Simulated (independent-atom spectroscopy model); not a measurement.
## X-ray reflectivity of Nb / CoSi₂ / Ag / Ta / Si

Model calculation of the specular X-ray reflectivity by Parratt recursion with Névot-Croce roughness and Henke factors; no beam divergence or background; θ is the grazing angle of incidence, not 2θ. Photon energy 17479.3 eV; layers from the top.

```tsv
layer	density (g/cm³)	thickness (nm)	roughness of its top (nm)
Nb	7.37	45	0.94
CoSi₂	4.59	17.5	0.27
Ag	9.03	2.97	0.22
Ta	14.6	2.88	0.25
Si	2.33	substrate	0.63
```

| θ (°) | log₁₀ R |
| --- | --- |
| 0.06 | -0.01 |
| 0.07 | -0.01 |
| 0.08 | -0.01 |
| 0.09 | -0.01 |
| 0.1 | -0.01 |
| 0.11 | -0.01 |
| 0.12 | -0.02 |
| 0.13 | -0.02 |
| 0.14 | -0.02 |
| 0.15 | -0.03 |
| 0.16 | -0.05 |
| 0.17 | -0.55 |
| 0.18 | -0.42 |
| 0.19 | -0.44 |
| 0.2 | -1.49 |
| 0.21 | -0.53 |
| 0.22 | -1.05 |
| 0.23 | -0.56 |
| 0.24 | -1.23 |
| 0.25 | -0.81 |
| 0.26 | -1.28 |
| 0.27 | -1.19 |
| 0.28 | -1.15 |
| 0.29 | -1.57 |
| 0.3 | -1.12 |
| 0.31 | -1.54 |
| 0.32 | -1.59 |
| 0.33 | -1.52 |
| 0.34 | -2.41 |
| 0.35 | -1.82 |
| 0.36 | -2.08 |
| 0.37 | -2.24 |
| 0.38 | -1.85 |
| 0.39 | -2.35 |
| 0.4 | -2.33 |
| 0.41 | -2.25 |
| 0.42 | -3.27 |
| 0.43 | -2.47 |
| 0.44 | -2.60 |
| 0.45 | -2.76 |

The reflectivity stays below one half from 0.17° on. Away from its ends the grid shows 11 minima deeper than 0.02 in log₁₀ R, and log₁₀ R is -2.8 at 0.45°. Above the critical angle this step would barely resolve the fastest fringes.
